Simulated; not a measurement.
Unnamed-code input:

Unnamed-code input:
```yaml
crystal:
  lattice:
    - [2.8176356236, 1.6267626858, 2.3086359174]
    - [-2.8176356236, 1.6267626858, 2.3086359174]
    - [0.0, -3.2535253715, 2.3086359174]
  atoms:
    - { symbol: Ba, position: [0.0004538567, 0.0004538567, 0.0004538567] }
    - { symbol: Ti, position: [0.5114853615, 0.5114853615, 0.5114853615] }
    - { symbol: O, position: [0.4884705255, 0.9822097307, 0.4884705255] }
    - { symbol: O, position: [0.4884705255, 0.4884705255, 0.9822097307] }
    - { symbol: O, position: [0.9822097307, 0.4884705255, 0.4884705255] }
kpoints:
  mp_grid: { grid: [7, 7, 7] }
hamiltonian:
  xc: pbesol
  pseudopotentials: { paw: { folder: ./paw }, kind: paw }
scf:
  occupations: { method: fixed }
elastic: { mode: relaxed_ion, stencil: two_point, amplitude: 0.005, f_tol: 0.0005 }
output: { polarization: {} }
```

Output (shortened):

```
Pseudopotentials: kind: paw
Pseudopotential: Ba, paw, valence charge 10
Pseudopotential: Ti, paw, valence charge 12
Pseudopotential: O, paw, valence charge 6
Functional definition: PBEsol
Crystal: 5 atoms, lattice volume = 63.492 Å³
Basis set: ecut = 420 eV, 1237 PW (Γ), exchange–correlation on 54×54×54 points (8 copies of the dense FFT grid, shifted against one another)
Bands: 25, of which v1, the nominal top of the filled ones, is band 20 counted from 1 (19 counted from 0)
Symmetry: 6 space group operations
Space group: R3m (ITA 160), of the structure as read, at distance tolerance 4.0e-5 Å
k-points: 44 of 343 (time reversal used)
PAW frozen core: Ba, regenerated for the run's functional, and the local potential with it
PAW frozen core: Ti, regenerated for the run's functional, and the local potential with it
PAW frozen core: O, regenerated for the run's functional, and the local potential with it
Initial density: superposition of atomic densities (chi_scale 0.1, normalization cell, long waves kept (reshape's long-wave potential 0.00 eV rms))
Initial wavefunctions: pseudopotential atomic-orbital guess
Eigensolver: davidson
Functional: x = pbesol(κ = 0.804, μ = 0.12345679012345678), c = pbesol(β = 0.046)
all-band conjugate gradients solve this SCF's bands
SCF 1 converged in 13 iterations: F = -10027.643969 eV  dr2 = 9.89e-14
relax step   1: F+E_penalty+E_count = -10027.64396861 eV  Δ(F+E_penalty+E_count) = +0.000e0 eV  max|allowed force component| = 1.651e-3 eV/Å  Δτ_max = 0.0000 Å  (13 SCF iters, accepted)
Crystal: 5 atoms, lattice volume = 63.492 Å³
Initial density: handed on by an earlier stage of this run
Initial wavefunctions: pseudopotential atomic-orbital guess (no wavefunctions were taken with the density)
SCF 2 converged in 9 iterations: F = -10027.643969 eV  dr2 = 4.99e-14
relax step   2: F+E_penalty+E_count = -10027.64396850 eV  Δ(F+E_penalty+E_count) = +1.064e-7 eV  max|allowed force component| = 1.385e-3 eV/Å  Δτ_max = 0.0002 Å  (9 SCF iters, rejected (line search))
density extrapolation: transplant  |δρ|_rms = 3.830e-2 e/Å³  SAD shift = 1.733e-4 e/Å³
Crystal: 5 atoms, lattice volume = 63.492 Å³
Initial wavefunctions: those handed on with the density
SCF 3 converged in 9 iterations: F = -10027.643969 eV  dr2 = 1.04e-14
relax step   3: F+E_penalty+E_count = -10027.64396871 eV  Δ(F+E_penalty+E_count) = -9.924e-8 eV  max|allowed force component| = 6.023e-4 eV/Å  Δτ_max = 0.0001 Å  (9 SCF iters, accepted)
density extrapolation: transplant  |δρ|_rms = 3.830e-2 e/Å³  SAD shift = 5.430e-5 e/Å³
Crystal: 5 atoms, lattice volume = 63.492 Å³
SCF 4 converged in 9 iterations: F = -10027.643969 eV  dr2 = 3.49e-14
[...]
Crystal: 5 atoms, lattice volume = 63.491 Å³
SCF 43 converged in 11 iterations: F = -10027.643729 eV  dr2 = 8.63e-15
relax step   4: F+E_penalty+E_count = -10027.64372890 eV  Δ(F+E_penalty+E_count) = -8.450e-5 eV  max|allowed force component| = 1.059e-2 eV/Å  Δτ_max = 0.0033 Å  (11 SCF iters, accepted)
density extrapolation: transplant  |δρ|_rms = 3.830e-2 e/Å³  SAD shift = 3.128e-3 e/Å³
Crystal: 5 atoms, lattice volume = 63.491 Å³
SCF 44 converged in 10 iterations: F = -10027.643747 eV  dr2 = 3.77e-14
relax step   5: F+E_penalty+E_count = -10027.64374731 eV  Δ(F+E_penalty+E_count) = -1.842e-5 eV  max|allowed force component| = 2.701e-3 eV/Å  Δτ_max = 0.0016 Å  (10 SCF iters, accepted)
density extrapolation: transplant  |δρ|_rms = 3.830e-2 e/Å³  SAD shift = 6.773e-4 e/Å³
Crystal: 5 atoms, lattice volume = 63.491 Å³
SCF 45 converged in 9 iterations: F = -10027.643748 eV  dr2 = 1.23e-14
relax step   6: F+E_penalty+E_count = -10027.64374796 eV  Δ(F+E_penalty+E_count) = -6.442e-7 eV  max|allowed force component| = 5.602e-4 eV/Å  Δτ_max = 0.0004 Å  (9 SCF iters, accepted)
density extrapolation: transplant  |δρ|_rms = 3.830e-2 e/Å³  SAD shift = 1.151e-4 e/Å³
Crystal: 5 atoms, lattice volume = 63.491 Å³
SCF 46 converged in 10 iterations: F = -10027.643748 eV  dr2 = 2.32e-16
relax step   7: F+E_penalty+E_count = -10027.64374799 eV  Δ(F+E_penalty+E_count) = -2.705e-8 eV  max|allowed force component| = 7.371e-6 eV/Å  Δτ_max = 0.0001 Å  (10 SCF iters, accepted)
Crystal: 5 atoms, lattice volume = 63.491 Å³
SCF 47 converged in 10 iterations: F = -10027.643748 eV  dr2 = 1.95e-14
SCF converged after 10 iterations
Free energy (F): -10027.643969 eV
Harris-Foulkes:  -10027.643969 eV  (|F-HF|=0.00e0)
Internal energy: -10027.643969 eV  (E = F + TS)
E sigma→0 (E₀):  -10027.643969 eV
Fermi energy:    10.156331 eV
--- Per-component energies (eV) ---
  E_band       = -138.666649
  E_kinetic    = 946.031692
  E_local      = -2175.688067  (includes V_loc(G=0)·N_el)
  E_nonlocal   = 311.171401
  E_hartree    = 835.933065
  E_xc         = -527.580701
  E_vxc        = -550.272785  (∫ρ·V_xc dr)
  E_paw        = -6595.480395  (= ΣΔE_a)
  E_vpaw       = -341.777216  (= ΣTr[D̂ρ^β])
  E_aug_tail   = 0.002195  (compensation charges beyond the density's cutoff)
  E_ewald      = -2822.429845
  E_core_change = 0.396686  (= ΣΔE_core)
  E_smearing   =  0.000000  (= −TS)
  E_closure    =  0.000000  (closes the sum)
  Σ components = -10027.643969   (vs F -10027.643969, Δ=0.00e0)
--- Forces (eV/Å), atoms counted from 1 ---
  atom   1  Ba     0.00000000     0.00000000    -0.00027675
  atom   2  Ti     0.00000000     0.00000000    -0.00046176
  atom   3  O      0.00009191    -0.00005306     0.00024644
  atom   4  O      0.00000000     0.00010613     0.00024644
  atom   5  O     -0.00009191    -0.00005306     0.00024644
  max |Σ_I F_I| component: 8.16e-7 eV/Å
--- Stress (GPa, compression-positive) ---
       -0.004604       0.000000       0.000000
        0.000000      -0.004604       0.000000
        0.000000       0.000000      -0.003217
  P = ⅓ Tr σ = -0.0041 GPa (-0.041 kbar)
  The stress holds the Pulay correction. Without it, at fixed plane waves, as pw.x and ABINIT print it: P = -0.4303 GPa
  The stress includes an estimate of the error left by incomplete SCF convergence (largest component  0.0000 GPa; it does not cover the PAW one-centre terms).
--- Band table (eV; the first three rows and the last of 44) ---
  k-point 0: bands = ["-45.7276", "-22.1156", "-22.1156", "-22.1078", "-14.3283", "-6.5065", "-5.8344", "-5.8344", "0.4786", "0.4786", "0.4791", "8.0112", "8.0112", "8.0138", "8.8921", "8.8921", "9.0969", "9.7830", "9.9108", "9.9108", "12.5392", "12.5392", …
  k-point 1: bands = ["-45.7274", "-22.1245", "-22.1152", "-22.1090", "-14.3041", "-6.5233", "-5.8277", "-5.8166", "0.5105", "0.5119", "0.5645", "7.6609", "7.9473", "7.9588", "8.6784", "8.6985", "8.9598", "9.4378", "9.8098", "9.8341", "12.5817", "12.8663", …
  k-point 2: bands = ["-45.7271", "-22.1476", "-22.1141", "-22.1086", "-14.2489", "-6.6283", "-5.8127", "-5.6948", "0.5845", "0.5888", "0.7547", "6.9239", "7.7385", "7.7587", "8.3711", "8.3974", "8.6630", "8.8903", "9.5467", "9.6088", "12.6473", "13.4545", …
  k-point 43: bands = ["-45.7255", "-22.1620", "-22.1619", "-22.1538", "-14.0530", "-5.6973", "-5.6178", "-5.6101", "-0.2182", "-0.2181", "-0.0926", "5.9175", "6.5852", "6.5976", "7.6868", "7.8771", "7.9211", "10.0709", "10.0752", "10.1431", "14.5363", …
  band table: 25 of 25 bands, residual norms ≤ 1.0e-3 eV
--- Elastic constants: 3 strain directions × 2 members + reference (group order 6) ---
  dense FFT box of the reference and of every strained cell: 27×27×27
  strains applied: 11, 33, 23; error gains …
  reference relaxed by the batch: 4 steps …
  largest displacement 1.1e-4 Å; the constants are those of the deck's cell at these positions:
  atoms:
    - { symbol: Ba, position: [0.00046589162040790535, 0.00046589162040790535, 0.0004658916204079053] }
    - { symbol: Ti, position: [0.5114700383085559, 0.5114700383085559, 0.5114700383085558] }
    - { symbol: O, position: [0.4884691366617308, 0.9822157966475746, 0.48846913666173075] }
    - { symbol: O, position: [0.48846913666173053, 0.48846913666173053, 0.9822157966475744] }
    - { symbol: O, position: [0.9822157966475746, 0.4884691366617308, 0.48846913666173075] }
  C = ∂σ_k/∂η_j (tension-positive GPa; Voigt order 11 22 33 23 13 12):
       265.340     78.872     41.997    -42.605      0.000      0.000
        78.872    265.340     41.997     42.605      0.000      0.000
        42.013     42.013    248.810      0.000      0.000      0.000
       -42.565     42.565      0.000     43.211      0.000      0.000
         0.000      0.000      0.000      0.000     43.211    -42.565
         0.000      0.000      0.000      0.000    -42.605     93.234
  reference stress σ⁰ (GPa):      0.005      0.005      0.003      0.000      0.000      0.000
  moduli (Voigt/Reuss/Hill, GPa): K = 122.81/121.87/122.34   G = 77.04/37.83/57.44   E = 148.99   ν = 0.297
  mechanically stable: yes (min eigenvalue of sym C = 18.84 GPa)
  e, the proper piezoelectric tensor (elastic.mode: relaxed_ion; C/m²; rows x y z; Voigt order 11 22 33 23 13 12):
       0.00000    0.00000    0.00000    0.00000    5.37636    2.74949
       2.74949   -2.74949    0.00000    5.37636    0.00000    0.00000
       2.79809    2.79809    4.19397    0.00000    0.00000    0.00000
  ±, each entry's uncertainty from the finite density of the strings (C/m²), an estimate: the size of the correction for it that the entry includes:
       0.00000    0.00000    0.00000    0.00000    0.03619    0.01821
       0.01821    0.01821    0.00000    0.03619    0.00000    0.00000
       0.01666    0.01666    0.02518    0.00000    0.00000    0.00000
  strain η (Voigt 11):  stress-route row diagonal C_11 = 265.34 GPa, energy-path curvature d²(F+E_count+ΔE)/dδ²/Ω₀ = 265.68 GPa
         δ    σ_11 (GPa)             F (eV)   n_scf  n_hpsi   n_pw
    -5.000e-3      -1.3513      -10027.6426665      10   43677   1256   relax 5 steps, max|allowed force component| 4.45e-4 eV/Å
     5.000e-3       1.3021      -10027.6426577      10   43516   1270   relax 5 steps, max|allowed force component| 2.09e-4 eV/Å
  strain η (Voigt 33):  stress-route row diagonal C_33 = 248.81 GPa, energy-path curvature d²(F+E_count+ΔE)/dδ²/Ω₀ = 249.10 GPa
         δ    σ_33 (GPa)             F (eV)   n_scf  n_hpsi   n_pw
    -5.000e-3      -1.2719      -10027.6427472      10   19101   1257   relax 6 steps, max|allowed force component| 3.04e-5 eV/Å
     5.000e-3       1.2161      -10027.6427188      10   19034   1266   relax 6 steps, max|allowed force component| 7.90e-5 eV/Å
  strain η (Voigt 23):  stress-route row diagonal C_44 = 43.21 GPa, energy-path curvature d²(F+E_count+ΔE)/dδ²/Ω₀ = 43.51 GPa
         δ    σ_23 (GPa)             F (eV)   n_scf  n_hpsi   n_pw
    -5.000e-3      -0.2225      -10027.6437364      10   43794   1261   relax 7 steps, max|allowed force component| 1.05e-5 eV/Å
     5.000e-3       0.2096      -10027.6437480      10   43682   1261   relax 7 steps, max|allowed force component| 7.37e-6 eV/Å
--- Formal polarisation (Berry phase): one branch of a lattice of values; only differences between neighbouring runs are physical ---
  axis  mesh            electronic          ionic      p = total  spread (rad)  least overlap  resolved gap  δp at fixed H ≤   (phases in cycles; p mod 2 …
  b1    7×7×7           0.32456084    17.89722380    18.22178464      0.342458         0.9399        2.6285           3.7e-6
  b2    7×7×7           0.32456084    17.89722380    18.22178464      0.342458         0.9399        2.6285           3.7e-6
  b3    7×7×7           0.32456084    17.89722380    18.22178464      0.342458         0.9399        2.6285           3.7e-6
  quantum along a1:   0.12566684 e/Å² =   201.340471 µC/cm²
  quantum along a2:   0.12566684 e/Å² =   201.340471 µC/cm²
  quantum along a3:   0.12566684 e/Å² =   201.340471 µC/cm²
  P = (  0.00000000,   0.00000000,   1.98770478) e/Å² = (    0.000000,     0.000000,  3184.654154) µC/cm²  (mod the quanta)
```

Cost: about 14 core-minutes (a rough figure) on shared cores.

This is a known low-temperature phase of the composition, computed here at zero pressure and temperature. The cell was relaxed with PBEsol under the symmetry of its start; whether a distortion lowers the energy is not shown. No spin polarisation was allowed. Scalar-relativistic: spin–orbit coupling is off unless named, which matters more the heavier the elements.

Potentials: the earlier of the program's two PAW sets. The files were generated under PBE; for other functionals the program regenerates the frozen cores, and for LDA and PBEsol the local potential too.

The unnamed code is a plane-wave DFT program.
